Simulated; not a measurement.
ScCuO₂ in space group R-3m (No. 166; Sc on 3b, Cu on 3a, O on 6c) at seven volumes, plane-wave PAW r²SCAN, shape and atoms relaxed at each. One row is withheld.

| V (Å³/atom) | P (GPa) |
|---|---|
| 11.567 | 16.16 |
| 11.948 | ? |
| 12.329 | 4.62 |
| 12.711 | 0.00 |
| 13.092 | -3.99 |
| 13.473 | -7.44 |
| 13.855 | -10.39 |

**Question.** Fit the shown pressures and predict the withheld one.

**Answer.** Third-order Birch–Murnaghan: P = (3/2)B₀(x^(7/2) − x^(5/2))[1 + (3/4)(B′ − 4)(x − 1)] with x = (V₀/V)^(2/3). Least squares on the six rows gives V₀ = 12.710 Å³/atom, B₀ = 142.7 GPa, B′ = 3.89. At V = 11.948, x = 1.0421 and P = 9.95 GPa. The run itself gave 9.97 GPa.

The workflow started from a Materials Project entry (that database holds measured and hypothetical structures alike); the Crystallography Open Database files this formula in space group No. 166, but the cells were not matched. Whether it is the stable phase at ambient conditions was not checked. The r²SCAN relaxation kept the symmetry of its start; its stability against distortions is not shown here. No spin polarisation was allowed. No Hubbard U is applied.

Potentials: the later of the program's two PAW sets.
